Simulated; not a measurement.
LiF (rock salt, Fm-3m) under volume change, PBEsol in a plane-wave PAW code, scaled uniformly.

| V (Å³/atom) | E − E(relaxed) (meV/atom) | P (GPa) | gap on the k-mesh (eV) |
|---|---|---|---|
| 7.323 | … | … | … |
| 7.564 | 7.2 | 5.07 | 9.63 |
| 7.805 | 1.7 | 2.33 | 9.33 |
| 8.047 | 0.0 | 0.00 | 9.05 |
| 8.288 | 1.5 | -2.01 | 8.79 |
| 8.530 | … | … | … |
| 8.771 | 12.6 | -5.20 | 8.32 |

Problem. Some entries are withheld; supply them.

Solution. 
- 8.530, E − E(relaxed) (meV/atom): 5.9
- 8.530, P (GPa): -3.73
- 8.530, gap on the k-mesh (eV): 8.55
- 7.323, E − E(relaxed) (meV/atom): 17.3
- 7.323, P (GPa): 8.28
- 7.323, gap on the k-mesh (eV): 9.95

Problem. What does a third-order Birch–Murnaghan fit give for V₀, B₀ and B′?

Solution. V₀ = 8.05 Å³/atom, B₀ = 72.1 GPa, B′ = 4.2.

Problem. How does the gap respond to pressure near equilibrium?

Solution. dE_g/d ln V ≈ -9.0 eV, so dE_g/dP = −(dE_g/d ln V)/B₀ ≈ 120 meV/GPa (for the gap sampled on this mesh).

The cell was relaxed with PBEsol under the symmetry of its start.

Potentials: the later of the program's two PAW sets.
